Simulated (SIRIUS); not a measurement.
Band structure of Ge (Fd-3m, 2 atoms in the cell; from Materials Project mp-32).

```
CELL_PARAMETERS angstrom
      0.00000     2.83743     2.83743
      2.83743     0.00000     2.83743
      2.83743     2.83743     0.00000
ATOMIC_POSITIONS crystal
  Ge 0.50000 0.50000 0.50000
  Ge 0.75000 0.75000 0.75000
```

Level of theory: SIRIUS with PBEsol, FP-LAPW (LAPW with two local orbitals a valence shell; core below -3 Ha), all-electron full potential with ZORA scalar-relativistic valence and Dirac core.

Settings: parameters.ngridk = 8 8 8; basis = LAPW with two local orbitals a valence shell, core below -3 Ha; unit_cell.atom_type_rmt = {Ge: 2.25} bohr; parameters.xc_functionals = [XC_GGA_X_PBE_SOL, XC_GGA_C_PBE_SOL]; parameters.aw_cutoff = 7; parameters.pw_cutoff = 16 1/bohr; parameters.smearing = fermi_dirac; parameters.smearing_width = 0.00367493 Ha; parameters.electronic_structure_method = full_potential_lapwlo; parameters.lmax_apw = 8; parameters.lmax_rho = 8; parameters.lmax_pot = 8; parameters.auto_rmt = 0; parameters.num_fv_states = 20.

The structure comes from a collection of computed structures, made at another level of theory; the collection holds predicted forms beside known ones. No clean gap shows at this smearing width and mesh (spacing up to 0.24 Å⁻¹); the mesh is coarse for partly filled bands, so the values carry mesh errors. Semi-local functionals can close small gaps. Values depend on the basis (sphere radii, cutoffs, local orbitals), which need not be converged.

Points are given in units of this cell's reciprocal vectors. Levels in eV from the Fermi level, bands 11 to 18:
```csv
point,11,12,13,14,15,16,17,18
Γ (0 0 0),-12.69,-0.09,0.01,0.01,0.01,2.53,2.53,2.53
X (0.5 0 0.5),-8.85,-8.85,-3.04,-3.04,0.69,0.69,9.42,9.42
W (0.5 0.25 0.75),-8.75,-8.75,-3.88,-3.88,4.26,4.26,4.65,4.65
K (0.375 0.375 0.75),-9.32,-8.26,-4.31,-2.61,1.10,4.02,7.12,7.32
L (0.5 0.5 0.5),-10.63,-7.57,-1.38,-1.38,0.10,3.71,3.71,6.99
U (0.625 0.25 0.625),-9.32,-8.26,-4.31,-2.61,1.10,4.02,7.12,7.32
```

No band crosses the Fermi level by more than 0.03 eV along this path.
